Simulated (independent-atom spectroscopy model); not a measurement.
Simulated without chemical shifts from Dirac-Slater cross sections, dipole angular factors and TPP-2M paths; analyser transmission is flat. The TPP-2M gap parameter is set to 0, which shortens the paths if the solid is an insulator. Listed are full shells bound by more than 14 eV, with kinetic energy above 150 eV and area above 1 % of the strongest (a doublet is listed only if both partners pass the cuts on binding and kinetic energy, and then whole if its stronger partner passes 1 %); Auger lines and the 2s levels of N, O and F are left out, and shallow levels are bands in real solids. Conditions: photon energy 1486.7 eV, 60° between source and analyser; density 5.453 g/cm³.

Q: Which composition gives this spectrum?

```
binding energy (eV)  relative intensity
               22.0                 5.3
               27.0                 2.6
               32.0                 1.8
               69.0                21.6
               70.0                14.9
              127.7                36.2
              133.0                25.1
              182.0                41.4
              189.0                21.4
              257.0                22.3
              257.0                18.9
              284.0                10.3
              360.0                 8.4
             1127.5               100.0
             1158.6                65.1
```

In this model the signal per atom, relative to the largest, is 1.00 for the peak at 1127.5, 0.207 for the peak at 182.0.

A. EuBr₃
B. Eu₃Br
C. Eu₂Br₃
D. EuBr₂

A: D. Assignments: 22.0 Eu 5p, 27.0 Br 4s, 32.0 Eu 5s, 69.0 Br 3d5/2, 70.0 Br 3d3/2, 127.7 Eu 4d5/2, 133.0 Eu 4d3/2, 182.0 Br 3p3/2, 189.0 Br 3p1/2, 257.0 Eu 4p3/2, 257.0 Br 3s, 284.0 Eu 4p1/2, 360.0 Eu 4s, 1127.5 Eu 3d5/2, 1158.6 Eu 3d3/2. Intensity over signal per atom gives Eu 100.0/1.00 ≈ 100, Br 41.4/0.207 ≈ 200, in the ratio 1 : 2.
